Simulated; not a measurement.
Total density of states per atom from PBE (plane waves, PAW), in 0.25 eV bins, energy from the Fermi level:

(E (eV), states/eV/atom): (-7.85, 0.36); (-7.60, 0.44); (-7.35, 0.26); (-7.10, 0.21); (-6.85, 0.18); (-6.60, 0.18); (-6.35, 0.29); (-6.10, 0.14); (-5.85, 0.09); (-5.60, 0.14); (-5.35, 0.00); (-5.10, 0.00); (-4.85, 0.00); (-4.60, 0.00); (-4.35, 0.01); (-4.10, 0.17); (-3.85, 0.63); (-3.60, 0.74); (-3.35, 0.54); (-3.10, 0.63); (-2.85, 0.64); (-2.60, 0.73); (-2.35, 0.75); (-2.10, 0.68); (-1.85, 0.51); (-1.60, 0.82); (-1.35, 0.74); (-1.10, 0.85); (-0.85, 1.11); (-0.60, 0.92); (-0.35, 0.22); (-0.10, 0.21); (0.15, 0.21); (0.40, 0.12); (0.65, 0.14); (0.90, 0.25); (1.15, 0.30); (1.40, 0.65); (1.65, 0.37); (1.90, 0.48); (2.15, 0.47); (2.40, 0.98); (2.65, 0.77); (2.90, 0.71); (3.15, 1.26); (3.40, 0.97); (3.65, 0.90); (3.90, 0.81); (4.15, 0.57); (4.40, 0.68); (4.65, 0.68)

Problem. Which of these materials gives this?
(A) Co, flat triangular-type layer
(B) FGe, capped honeycomb (chair)-type layer
(C) Zr2CF2, M2XT2 MXene (fcc sites)-type layer
(D) ScAs4Ge2, MA2Z4 (octahedral core, outer Z over the far inner Z)-type layer

Solution. D, ScAs4Ge2, MA2Z4 (octahedral core, outer Z over the far inner Z)-type layer

Space group P-3m1 (MA2Z4 (octahedral core, outer Z over the far inner Z)-type). The layer was typed in or built on a layer type; whether it exists free-standing was not checked. The PBE relaxation kept the symmetry of its start; its stability against distortions is not shown here. The workflow began spin-polarised and lost its moments. The cell computed holds one Sc atom, so antiferromagnetic order between Sc atoms was not within reach. Spin–orbit coupling is left out wherever it is not named.

Potentials: the later of the program's two PAW sets.
